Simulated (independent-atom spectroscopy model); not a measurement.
## X-ray fluorescence of V₃Pb₂O₉

Material: V₃Pb₂O₉, density 5.948 g/cm³ (from a DFT-relaxed cell). Calculated with the Sherman equation for a thick sample under monochromatic light: primary fluorescence only, ideal detector. Only a fixed set of main lines is modelled (Kα, Kβ; from Sc Lℓ, Lη, Lα, Lβ1-4,6,15, Lγ1-3; from Gd Mα and Mβ, which are rough), and Siegbahn partners within 80 eV are merged at their weighted mean. Lines under 1 keV or 0.3 % are left out.

Input settings:

```yaml
task: "xrf"
elements: ["V", "Pb", "O"]
counts: [3, 2, 9]
density: 5.948   # g/cm^3
photon_energy: 40.0   # keV
incidence_angle: 30   # deg
take_off_angle: 60   # deg
```

Conditions: 40 keV photons, incidence 30°, take-off 60° from the surface.

```
energy (keV)  assignment  relative intensity  depth (μm)
       2.347    Pb Mα1,2                 2.3         1.8
       2.444       Pb Mβ                 1.4         2.0
       4.950     V Kα1,2                 2.3         3.0
       5.427     V Kβ1,3                0.38         3.8
       9.184       Pb Lℓ                 4.3          10
      10.450      Pb Lα2                11.1          13
      10.551      Pb Lα1               100.0          14
      11.349       Pb Lη                 2.0          16
      12.142      Pb Lβ6                 2.0          19
      12.307      Pb Lβ4                13.3          19
      12.614      Pb Lβ1                91.9          20
      12.620   Pb Lβ2,15                31.2          20
      12.794      Pb Lβ3                15.8          21
      14.765      Pb Lγ1                14.7          16
      15.097      Pb Lγ2                 3.0          17
      15.216      Pb Lγ3                 2.8          13
```

The depth is the 1/e sampling depth of each line in this geometry.

No peak is listed for O: its lines are not excited, lie outside the range or fall under the cut.
